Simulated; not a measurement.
The cell whose phonons are given is a generated cell of Si2Mo: the first start was made by placing the elements on the sites of a structure type, and the end was not matched to a known phase here, so it may be hypothetical. Known forms of Si2Mo include space group No. 139.

Phonons of a relaxed structure of Si2Mo by density-functional perturbation theory (low response-accuracy setting, no LO–TO term) at Γ and zone-boundary points with q components 0 or ½ of the primitive reciprocal vectors. Level of theory: PBE (plane waves to 420 eV, PAW, scalar-relativistic). Γ-centred k-mesh 12×12×6, Fermi–Dirac smearing 0.05 eV. The values are rounded to 5 cm⁻¹; in metals and narrow-gap cells they move by 10 % and more with mesh and smearing.

```
CELL_PARAMETERS angstrom
      1.63632    -4.30036     0.00000
      1.63632     4.30036     0.00000
      0.00000     0.00000     5.99726
ATOMIC_POSITIONS crystal
  Mo 0.07101 0.92899 0.25000
  Mo 0.92899 0.07101 0.75000
  Si 0.64696 0.35304 0.55821
  Si 0.64696 0.35304 0.94179
  Si 0.35304 0.64696 0.44179
  Si 0.35304 0.64696 0.05821
```

Space group Cmcm (No. 63).

```tsv
q	wavenumbers (cm⁻¹; i marks imaginary)
Γ	0 (×3), 160, 195, 205, 210, 230, 265, 290, 295, 300, 320, 325, 380, 385, 495, 530
S (½, 0, 0)	75, 175, 180, 200, 220, 230, 245, 250, 255, 260, 270, 305, 350, 370, 385, 410, 480, 495
Y (½, ½, 0)	125, 150, 165, 175, 200, 210, 220, 240, 265, 285, 310, 315, 320, 335, 345, 385, 510 (×2)
Z (0, 0, ½)	95 (×2), 120 (×2), 210 (×2), 245 (×2), 270 (×2), 310 (×2), 325 (×2), 390 (×2), 510 (×2)
```

No instability shows at these points (nothing beyond 15i cm⁻¹, the threshold used here). Other wavevectors were not sampled, so this does not prove stability.

No spin polarisation in the result.
